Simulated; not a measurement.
Monolayer Cr$_{2}$CO$_{2}$ (M2XT2 MXene (hcp sites)-type, P-3m1 in the vacuum cell, 5 atoms) under equal strain ε along x and y, atoms relaxed, DFT-PBE with PAW potentials. Strained cells keep size and symmetry, so buckling is not allowed; words on stability below refer to the unstrained layer.

| ε (%) | tension xx (N/m) |
|---|---|
| -4 | ? |
| -2 | -9.00 |
| 0 | 0.00 |
| 2 | 7.52 |
| 4 | 13.65 |

**Question.** Fit the shown tensions and predict the withheld one.

**Answer.** A parabola gives σ = -0.01 + 413.2ε + (-1794)ε² N/m, whose slope estimates C11 + C12. At ε = -0.04 that is -19.41 N/m. The run itself gave -19.16 N/m.

The layer was typed in or built on a layer type; whether it exists free-standing was not checked. Symmetry was held in the PBE relaxation; whether a distortion lowers the energy is not shown. The workflow began spin-polarised and lost its moments, so the tensions are from runs without spin polarisation; whether strain brings moments back was not tested. No Hubbard U is applied.

Potentials: the later of the program's two PAW sets.
